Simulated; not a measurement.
Relaxed hypothetical Al2O3 (space group Amm2):

```yaml
crystal:
  lattice:
    - [2.82268, 0.00000, 0.00000]
    - [0.00000, 2.66302, 4.15238]
    - [0.00000, -2.66302, 4.15238]
  atoms:
    - { symbol: Al, position: [0.00000, 0.08826, 0.08826] }
    - { symbol: Al, position: [0.50000, 0.74318, 0.74318] }
    - { symbol: O, position: [0.50000, 0.35281, 0.90522] }
    - { symbol: O, position: [0.50000, 0.90522, 0.35281] }
    - { symbol: O, position: [0.00000, 0.86902, 0.86902] }
```

A phonon eigenvector at Γ is frozen into this cell: atom i moves by Q times the vector below, so Q is the largest atomic displacement, in Å. The cell is held.

| atom | x | y | z |
|---|---|---|---|
| Al1 | 0.000 | 0.000 | 1.000 |
| Al2 | 0.000 | 0.000 | -0.748 |
| O3 | 0.000 | -0.236 | -0.068 |
| O4 | 0.000 | 0.236 | -0.068 |
| O5 | 0.000 | 0.000 | -0.289 |

These are PBEsol (plane waves to 420 eV, PAW, scalar-relativistic) values and carry that method's errors. k mesh 12×8×8 (Γ-centred), Fermi-Dirac smearing 0.05 eV. The energy includes the smearing's −TS. Al2O3 was placed on the given prototype; in this space group it isn't among the measured cells at hand, so it is a hypothetical phase, unless it forms under other conditions; the measured ambient cells at hand have space group No. 167. Al2O3 was relaxed with its symmetry unable to fall. The relaxation of Al2O3 began in Cc and ended in this group. ΔE is measured from the undisplaced structure.

| Q (Å) | ΔE (meV/cell) |
|---|---|
| -0.180 | 1003 |
| -0.120 | 403 |
| -0.060 | 91 |
| 0.000 | 0 |
| 0.060 | 77 |
| 0.120 | 281 |
| 0.180 | 583 |

Which DFPT wavenumber at Γ belongs to this mode?
(A) 527 cm⁻¹
(B) 322 cm⁻¹
(C) 243 cm⁻¹
(D) 434 cm⁻¹

A, 527 cm⁻¹. The curvature of the scan gives 527 cm⁻¹

(A displaced cell: forces are minus the slopes of the energy, force constants its curvatures, and phonons follow from these.)
